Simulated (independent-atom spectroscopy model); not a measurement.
Ion backscattering of TbSb₂

Material: TbSb₂, density 7.964 g/cm³ (from a DFT-relaxed cell). Calculated for a thin film: kinematic factor at the mean atomic weight, Rutherford cross section in the laboratory frame with L'Ecuyer screening, area = atoms × cross section. Energy loss, isotope splitting and nuclear resonances are left out, resolution is ideal, and atoms about as light as the ion give no peak.

Conditions: 2 MeV ⁴He ions, scattering angle 120°.

```csv
energy (keV),assignment,relative intensity,kinematic factor,cross section (b/sr)
1812,Sb,100.0,0.9061,5.93
1854,Tb,81.0,0.9272,9.60
```

**Question.** How do the shares of the listed intensity compare with the atomic fractions?

**Answer.** Sb: 55.3 % of the intensity, 66.7 % of the atoms; Tb: 44.7 % of the intensity, 33.3 % of the atoms. The Rutherford cross section grows roughly as Z².
